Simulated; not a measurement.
Sr2MnO4 in space group I4/mmm (No. 139; Sr on 4e, Mn on 2a, O on 4c, O on 4e) at seven volumes, DFT-PBEsol with PAW potentials, shape and atoms relaxed at each. One row is withheld.

```tsv
V (Å³/atom)	P (GPa)	gap on the k-mesh (eV)
11.348	?	?
11.722	10.04	0.75
12.096	4.57	0.71
12.470	0.00	0.65
12.845	-3.80	0.57
13.219	-6.90	0.50
13.593	-9.33	0.45
```

Fit the shown pressures and predict the withheld one.

P = (3/2)B₀(x^(7/2) − x^(5/2))[1 + (3/4)(B′ − 4)(x − 1)] with x = (V₀/V)^(2/3). Least squares on the six rows gives V₀ = 12.468 Å³/atom, B₀ = 138 GPa, B′ = 5.51. At V = 11.348, x = 1.0648 and P = 16.83 GPa. The run itself gave 16.57 GPa.

Do the same for the gap.

A parabola in y = ln(V/V₀) gives E_g = 0.64 + (-2.1)y + (-3)y² eV; at y = -0.0941 that is 0.81 eV. The run gave 0.80 eV.

The workflow started from an entry of the Crystallography Open Database (COD). Whether it is the stable phase at ambient conditions was not checked. The cell was relaxed with PBEsol under the symmetry of its start, as lowered by the spin order; whether a distortion lowers the energy is not shown. Spin order of the final state: antiferromagnetic, chosen from 5 collinear starts compared on coarse meshes (ties went to the first, and starts can fall back to one state), not a proven ground state. No Hubbard U is applied. Scalar-relativistic: spin–orbit coupling is off unless named, which matters more the heavier the elements.

Potentials: the later of the program's two PAW sets.
